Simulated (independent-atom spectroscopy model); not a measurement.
Calculated: angle-resolved photoelectron peak ratio of a uniform film on a substrate, with effective attenuation lengths from TPP-2M inelastic mean free paths (nominal band gaps) corrected for elastic scattering by the single-scattering albedo, Dirac-Hartree-Slater cross sections, magic-angle geometry in the dipole approximation. Angles are from the surface normal. Film La₂O₃ (6.1 g/cm³) on InP (4.81 g/cm³), photon energy 1486.7 eV, peaks La 3d5/2 (film) and In 3d5/2 (substrate).

Attenuation lengths: 1.13 nm for the film peak in the film, 1.64 nm for the substrate peak in the film and 1.98 nm in the substrate.

Question: The model is R = R∞·[1 − exp(−d/(L_f cos θ))]/exp(−d/(L_s cos θ)), with L_f and L_s the lengths of the film and substrate peaks in the film, and R∞ = 1.356 the ratio of the two bulk signals. How thick is the film?

| emission angle (°) | film/substrate ratio |
| --- | --- |
| 0 | 0.688 |
| 10 | 0.699 |
| 20 | 0.737 |
| 30 | 0.807 |
| 40 | 0.927 |
| 45 | 1.02 |
| 50 | 1.14 |
| 55 | 1.30 |

Answer: d = 0.52 nm. At normal emission 1 − exp(−d/L_f) = 0.370 and exp(−d/L_s) = 0.729, which gives R ≈ 0.688.
